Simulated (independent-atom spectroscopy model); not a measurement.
**Simulated characterisation of EuOF**

Density 7.312 g/cm³ (from a DFT-relaxed cell); formula mass 187 g/mol; mass fractions Eu 81.3 %, O 8.6 %, F 10.2 %.

**X-ray fluorescence.** Simulated primary fluorescence of a thick homogeneous sample (Sherman equation, xraylib cascade cross sections); no secondary enhancement or detector response. Only a fixed set of main lines is modelled (Kα, Kβ; from Sc Lℓ, Lη, Lα, Lβ1-4,6,15, Lγ1-3; from Gd Mα and Mβ, which are rough), and Siegbahn partners within 80 eV are merged at their weighted mean. Lines under 1 keV or 0.3 % are left out.

Conditions: 20.216 keV photons, incidence 45°, take-off 45° from the surface.

```
energy (keV)  assignment  relative intensity  depth (μm)
       5.177       Eu Lℓ                 3.1         3.2
       5.817       Eu Lη                 1.7         4.1
       5.843    Eu Lα1,2               100.0         4.1
       6.438      Eu Lβ4                14.9         5.1
       6.457      Eu Lβ1                76.5         5.1
       6.571      Eu Lβ3                22.4         5.3
       6.617      Eu Lβ6                 1.2         5.4
       6.844   Eu Lβ2,15                23.4         5.8
       7.484      Eu Lγ1                 7.9         3.0
       7.784    Eu Lγ2,3                 4.3         2.5
```

The depth is the 1/e sampling depth of each line in this geometry.

**X-ray optical constants.** Computed refractive index n = 1 − δ + iβ (Henke tables, independent atoms, no near-edge structure). The attenuation length counts photoabsorption alone, and no critical angle is given where β exceeds 0.3 δ.

```tsv
hν (eV)	δ	β	attenuation length (μm)	critical angle (°)
63.7	8.515e-02	6.553e-02	0.0236	–
91.84	4.577e-02	2.768e-02	0.0388	–
96.4	4.175e-02	2.442e-02	0.0419	–
1253.6	5.141e-04	4.473e-04	0.176	–
1740	3.671e-04	1.577e-04	0.360	–
2230	2.427e-04	7.091e-05	0.624	1.26
10100	1.250e-05	1.504e-06	6.50	0.287
22162.9	2.636e-06	8.256e-08	53.9	0.132
```

The total electron density is 1.88 per Å³.

**Photoelectron survey.** Simulated without chemical shifts from Dirac-Slater cross sections, dipole angular factors and TPP-2M paths; analyser transmission is flat. The TPP-2M gap parameter is set to 0, which shortens the paths if the solid is an insulator. At this photon energy non-dipole terms are ignored and TPP-2M is extrapolated. Listed are full shells bound by more than 14 eV, with kinetic energy above 150 eV and area above 1 % of the strongest (a doublet is listed only if both partners pass the cuts on binding and kinetic energy, and then whole if its stronger partner passes 1 %); Auger lines and the 2s levels of N, O and F are left out, and shallow levels are bands in real solids.

Conditions: photon energy 2984.3 eV, 54.7° between source and analyser.

Peaks as binding energy (eV) (assignment, relative intensity): 22.0 (Eu 5p, 4.9), 32.0 (Eu 5s, 1.8), 127.7 (Eu 4d5/2, 22.2), 133.0 (Eu 4d3/2, 15.8), 257.0 (Eu 4p3/2, 22.3), 284.0 (Eu 4p1/2, 11.5), 360.0 (Eu 4s, 9.5), 532.0 (O 1s, 8.1), 685.4 (F 1s, 12.1), 1127.5 (Eu 3d5/2, 100.0), 1158.6 (Eu 3d3/2, 70.4), 1481.0 (Eu 3p3/2, 63.4), 1614.0 (Eu 3p1/2, 29.2), 1800.0 (Eu 3s, 18.7).
